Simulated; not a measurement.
**Property card for two-dimensional YGe2P4**

YGe$_{2}$P$_{4}$:
```xyz
7
Lattice="3.7684 0.0000 0.0000 -1.8842 3.2636 0.0000 0.0000 0.0000 46.0000" Properties=species:S:1:pos:R:3 pbc="T T F"
P      0.0000     2.1757    17.9864
Ge     1.8842     1.0879    19.0115
P      1.8842     1.0879    21.3180
Y      0.0000     0.0000    23.0000
P      0.0000     2.1757    24.6820
Ge     0.0000     2.1757    26.9885
P      1.8842     1.0879    28.0136
```
The layer is periodic in x and y and isolated along z.

Method: plane-wave PAW PBE. Lattice and atoms are relaxed at this level; other levels are named.

Structure:

```
Quantity                                     Value
-------------------------------------  -----------
In-plane lattice                       a = 3.768 Å
Distance between the outermost nuclei      10.03 Å
```

Electronic structure:

```
Item                             Value
----------------------------  --------
Electronic character          metallic
Work function                  5.45 eV
Gap with spin–orbit coupling      none
```

Phonons:

```
Property                                          Result
-----------------------------  -------------------------
Highest zone-centre frequency                   410 cm⁻¹
Dynamical stability at Γ       no clearly imaginary mode
```

Space group P-3m1 (MA2Z4 (octahedral core, outer Z over the far inner Z)-type). The layer was typed in or built on a layer type; whether it exists free-standing was not checked. Symmetry was held in the PBE relaxation. The workflow began spin-polarised and lost its moments. The cell computed holds one Y atom, so no antiferromagnetic order between Y atoms was within reach. As this level gives no gap, phonon frequencies hold no LO–TO term and depend on the k-mesh and smearing (Fermi–Dirac, 0.1 eV here). Spin–orbit coupling is left out wherever it is not named.

Potentials: the later of the program's two PAW sets.
